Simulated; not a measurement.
The start is a generated cell, Cu built in the AFLOW prototype A_hP4_194_f (as in C). The structure is fully relaxed (lattice and positions, P = 0) with r2SCAN (plane waves to 500 eV, PAW, scalar-relativistic). First-step values are on the input's coarse k-mesh.

Input (later rounds restart from its end on a renewed k-mesh):
Input:
```yaml
crystal:
  lattice:
    - [3.1935732, 0, 0]
    - [-1.5967866, 2.7657156, 0]
    - [0, 0, 5.3264421]
  atoms:
    - { symbol: Cu, position: [0.33333333, 0.66666667, 0.05995] }
    - { symbol: Cu, position: [0.66666667, 0.33333333, 0.55995] }
    - { symbol: Cu, position: [0.66666667, 0.33333333, 0.94005] }
    - { symbol: Cu, position: [0.33333333, 0.66666667, 0.44005] }
basis: { ecutwfc: 500, ecutrho_ratio: 4, xc_grid: 4, fft_grid_basis: typed }
kpoints: { mp_grid: { grid: [12, 12, 6] } }
hamiltonian:
  xc: r2scan
  dispersion: none
  pseudopotentials: { kind: paw }
scf: { occupations: { method: fermi_dirac, width: 0.05 } }
relax: { f_tol: 0.01, max_steps: 100, cell: { stress_tol: 0.02 } }
output: { forces: true, stress: true }
```

Task: By how much does the energy per atom fall from start to end?

Result: About 2.0 eV/atom.

Task: How does the volume change?

Result: +1.9 %, from 11.76 to 11.98 Å³/atom.

Task: How do the shortest distances between atoms change?

Result: The closest pairs of elements (up to four, under 3.6 Å), start → end: Cu–Cu 1.95 → 2.39 Å.

Task: What does it relax into? Give the structure.

Result: 
Space group P6₃/mmc (No. 194); a = b = 2.4873 Å, c = 8.9466 Å, α = β = 90.00°, γ = 120.00°

```tsv
atom	site	symmetry	x	y	z
Cu	4f	3m.	0.3333	0.6667	0.1164
```

The space group stays P6₃/mmc (No. 194) (the run could not lower it), with 4 atoms in the primitive cell. Final values are on a 21×21×6 k-mesh of the relaxed cell. The start holds a very short contact (Cu–Cu 1.95 Å). No spin polarisation in the result.

The run could not lose the symmetry of its start, so the end can be a saddle point.

The relaxed structure here is a generated cell of Cu: the first start was made by placing the elements on the sites of a structure type, and the end was not matched to a known phase here, so it may be hypothetical. Known forms of Cu include space group No. 225.
